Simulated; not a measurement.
The calculation used an electronic-structure code, DFT PBE, scalar-relativistic, plane waves, PAW. Cutoff 420 eV, Γ-centred meshes of about 0.25 Å⁻¹ or finer for metals and 0.3 Å⁻¹ for insulators (2π included), Gaussian smearing. Collinear spin where magnetic atoms keep a moment.

A search for CoSnTeN relaxed 20 candidates briefly (structure types from databases with the species swapped and random cells on Wyckoff sites, of up to 8 atoms) and refined the best few, then tested the leader with random kicks and opposed magnetic orders.

The zero of energy is the elements' standard structures at the same level (N₂ as a molecule); no fitted shifts are applied. The references include grey tin.

Problem. What did the search find?

Solution. Space group Pm (No. 6), monoclinic, a = 6.150 Å, b = 3.559 Å, c = 7.136 Å, β = 91.7°. Co on its first site is surrounded by 1 N at 1.82 Å and 3 Te at 2.44–2.45 Å; Co on its second site is surrounded by 1 N at 1.84 Å and 3 Te at 2.47 Å; Sn on its first site is surrounded by 3 N at 2.24–2.25 Å, 3 Co at 3.28–3.32 Å, 2 Te at 3.47 Å, 6 Sn at 3.55–3.56 Å, 2 Te at 4.10–4.20 Å and 3 N at 4.20–4.21 Å; around Te on its first site lie 3 Co at 2.45–2.47 Å; N on its first site is surrounded by 1 Co at 1.82 Å and 3 Sn at 2.24 Å; 3 more sites not described. It came from a cell built on the sites of a database cell of BaGaSiH (P3m1), after a further fall when its atoms were moved at random. Its energy over the elements is +0.20 eV/atom, and it has no gap on the mesh, with no moments. Its phonons weren't computed.

```
Co Sn Te N
1.0
     6.15008    0.00000    0.00000
     0.00000    3.55883    0.00000
    -0.21193    0.00000    7.13315
Co Sn Te N
2 2 2 2
Cartesian
  1.2349 1.7794 2.5720
  3.7723 0.0000 2.4829
  1.9123 0.0000 5.2387
  4.9861 1.7794 5.2893
  3.0506 1.7794 0.9313
  6.0581 0.0000 1.5493
  0.8721 1.7794 4.3512
  3.9697 0.0000 4.3161
```

It is the lowest found for this formula, but the separate elements lie lower; larger cells weren't tried. These runs have no spin–orbit coupling, which can matter for Te. The reference form of Te is held partly by dispersion forces, which this level lacks. The runs of the search kept here took about 310 CPU minutes on Arm Neoverse V1, a shared host. Some types were kept out of the candidates beforehand, so the set may lack a known form.
